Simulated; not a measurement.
hypothetical PdGe (rock salt)

```yaml
crystal:
  lattice:
    - [0.00000, 2.56413, 2.56413]
    - [2.56413, 0.00000, 2.56413]
    - [2.56413, 2.56413, 0.00000]
  atoms:
    - { symbol: Ge, position: [0.00000, 0.00000, 0.00000] }
    - { symbol: Pd, position: [0.50000, 0.50000, 0.50000] }
```

Method: PBEsol (plane waves to 420 eV, PAW, scalar-relativistic). Harmonic phonons by density-functional perturbation theory on a 16×16×16 k mesh, in cm⁻¹ and rounded to 5; i marks imaginary ones, q is in fractions of the reciprocal vectors of the cell shown, and the three acoustic modes at Γ are left out. PdGe is run without spin polarisation. PdGe was placed on the rocksalt prototype; in this space group it isn't among the measured cells at hand, so it is a hypothetical phase, unless it forms under other conditions; the measured ambient cells at hand have space group No. 62. PdGe was relaxed with its symmetry unable to fall.

Q: Is the structure dynamically stable at Γ, L = (0.5, 0.0, 0.0), X = (0.5, 0.5, 0.0)?

A: Unstable at this level: the lowest mode is 170i cm⁻¹ at X = (0.5, 0.5, 0.0).

Q: List the wavenumbers at Γ, L = (0.5, 0.0, 0.0), X = (0.5, 0.5, 0.0), with degeneracies.

A: 
```csv
q,wavenumbers (cm⁻¹)
Γ,120 (×3)
"L = (0.5, 0.0, 0.0)","65, 95 (×2), 150 (×2), 180"
"X = (0.5, 0.5, 0.0)","170i, 85i (×2), 145 (×2), 180"
```
